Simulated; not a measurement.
An input:

Input:
```yaml
crystal:
  lattice:
    - [0.0, 2.2972967922, 2.2972967922]
    - [2.2972967922, 0.0, 2.2972967922]
    - [2.2972967922, 2.2972967922, 0.0]
  atoms:
    - { symbol: Zr, position: [0.5, 0.5, 0.5] }
    - { symbol: N, position: [0.0, 0.0, 0.0] }
kpoints:
  mp_grid: { grid: [15, 15, 15] }
  band_path:
    path:
      - [[0.0, 0.0, 0.0], [0.5, 0.0, 0.5], [0.625, 0.25, 0.625]]  # Γ-X-U
      - [[0.375, 0.375, 0.75], [0.0, 0.0, 0.0], [0.5, 0.5, 0.5], [0.5, 0.25, 0.75], [0.5, 0.0, 0.5]]  # K-Γ-L-W-X
    npoints: 18
basis: { xc_grid: 2 }
hamiltonian:
  xc: pbe
  pseudopotentials: { kind: paw }
scf:
  n_extra_bands: 8
  convergence: { dr2_threshold: 0.0000000001 }
  occupations: { method: gaussian, width: 0.05 }
checkpoint: { write: metal.run }
output:
  forces: true
  stress: true
  eigenvalues: true
  cutoff_correction: 700 eV
  dos:
    e_range: [-15.0, 12.0]
    de: 0.05
    nscf_kmesh: { grid: [23, 23, 23] }
    projected: { site_lists: { cell: [N, Zr] } }
```

How many symmetry operations and irreducible k-points will the run report?

48 operations, 120 of 3375 k-points.

With a cutoff of 420 eV, how many plane waves at Γ?

459.

It took around 11 core-seconds (rough) on shared server cores.

Space group Fm-3m (rock salt). The cell was relaxed with PBE under the symmetry of its start; of distortions, only those at the zone centre were tested. The run is not spin-polarised. With an odd number of electrons in the cell and no spin polarisation, the count alone makes it a metal.

Potentials: the later of the program's two PAW sets.

The program is a plane-wave DFT code.
